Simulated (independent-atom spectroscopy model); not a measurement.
**DyB₄: X-ray fluorescence**

Material: DyB₄, density 6.77 g/cm³ (from a DFT-relaxed cell). Calculated with the Sherman equation for a thick sample under monochromatic light: primary fluorescence only, ideal detector. Only a fixed set of main lines is modelled (Kα, Kβ; from Sc Lℓ, Lη, Lα, Lβ1-4,6,15, Lγ1-3; from Gd Mα and Mβ, which are rough), and Siegbahn partners within 80 eV are merged at their weighted mean. Lines under 1 keV or 0.3 % are left out.

Conditions: 22.163 keV photons, incidence 45°, take-off 45° from the surface.

```
energy (keV)  assignment  relative intensity  depth (μm)
       1.291    Dy Mα1,2                0.88        0.77
       5.743       Dy Lℓ                 3.2         4.1
       6.491    Dy Lα1,2               100.0         5.4
       6.534       Dy Lη                 1.7         5.5
       7.204      Dy Lβ4                19.2         6.8
       7.248      Dy Lβ1                79.9         6.9
       7.370      Dy Lβ3                28.0         7.1
       7.374      Dy Lβ6                 1.3         7.1
       7.636   Dy Lβ2,15                23.7         7.6
       8.426      Dy Lγ1                 8.4         4.1
       8.737    Dy Lγ2,3                 5.6         3.4
```

The depth is the 1/e sampling depth of each line in this geometry.

No peak is listed for B: its lines are not excited, lie outside the range or fall under the cut.
